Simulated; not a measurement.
NbNOF:
```yaml
crystal:
  lattice:
    - [3.87597, 0.00000, 0.00000]
    - [0.00000, 3.98220, 0.00000]
    - [0.00000, 0.00000, 4.09222]
  atoms:
    - { symbol: Nb, position: [0.00000, 0.00000, 0.00000] }
    - { symbol: N, position: [0.00000, 0.50000, 0.00000] }
    - { symbol: O, position: [0.50000, 0.00000, 0.00000] }
    - { symbol: F, position: [0.00000, 0.00000, 0.50000] }
```
The run is spin-polarised; directions of the spins, atom by atom: 0 ↓ 0 0.

Relaxed with PBEsol. Special points in fractions of this cell's reciprocal vectors: Γ (0.000, 0.000, 0.000); X (0.500, 0.000, 0.000); S (0.500, 0.500, 0.000); Y (0.000, 0.500, 0.000); Z (0.000, 0.000, 0.500); U (0.500, 0.000, 0.500); R (0.500, 0.500, 0.500); T (0.000, 0.500, 0.500).

Problem. List the band energies nearest the Fermi level at these points for plane-wave PAW PBEsol.

Solution. In eV from the Fermi level; about four levels below and three above (degenerate sets whole), none deeper than 8.9 eV; points with the same levels are listed once.

```
k                      below           above
---  -----------------------  --------------
Γ ↑  -4.55 -1.97 -1.93 -1.90  0.41 0.81 1.02
X ↑  -4.72 -4.50 -3.49 -3.31  0.13 0.39 0.57
S ↑  -4.53 -4.18 -3.44 -1.89  1.32 4.13 4.91
Y ↑  -1.94 -1.89 -1.83 -1.61  1.24 4.01 5.10
Z ↑  -2.44 -2.01 -1.94 -0.12  0.77 1.05 1.33
U ↑  -4.99 -3.27 -2.20 -0.19  0.22 0.49 2.48
R ↑  -4.45 -4.09 -2.18 -0.73  1.35 4.66 5.34
T ↑  -1.92 -1.89 -1.55 -0.80  2.45 5.30 5.41
Γ ↓  -2.17 -0.75 -0.37 -0.10  1.27 1.30 1.35
X ↓  -3.59 -1.57 -0.41 -0.34  1.36 4.08 4.08
S ↓  -4.55 -3.55 -2.31 -0.10  4.11 4.80 4.94
Y ↓  -2.49 -2.40 -2.08 -2.00  1.32 4.06 4.52
Z ↓  -2.31 -0.81 -0.73 -0.15  1.39 2.47 2.52
U ↓  -2.31 -1.53 -0.91 -0.42  2.58 4.10 4.64
R ↓  -4.68 -2.29 -1.17 -0.08  4.67 5.14 5.57
T ↓  -2.48 -2.41 -2.07 -1.24  2.52 4.54 5.12
```

Space group Pmmm. The start of the workflow was typed in or built on a structure type; neither database checked (COD, Materials Project) lists it. Its standing as an ambient phase is unchecked. The cell was relaxed with PBEsol under the symmetry of its start; whether a distortion lowers the energy is not shown. Magnetic state: ferromagnetic, chosen from 2 collinear starts compared on coarse meshes (ties went to the first, and starts can fall back to one state), not a proven ground state. No Hubbard U is applied. Scalar-relativistic: spin–orbit coupling is off unless named, which matters more the heavier the elements.

Potentials: the earlier of the program's two PAW sets. The files were generated under PBE; for other functionals the program regenerates the frozen cores, and for LDA and PBEsol the local potential too.
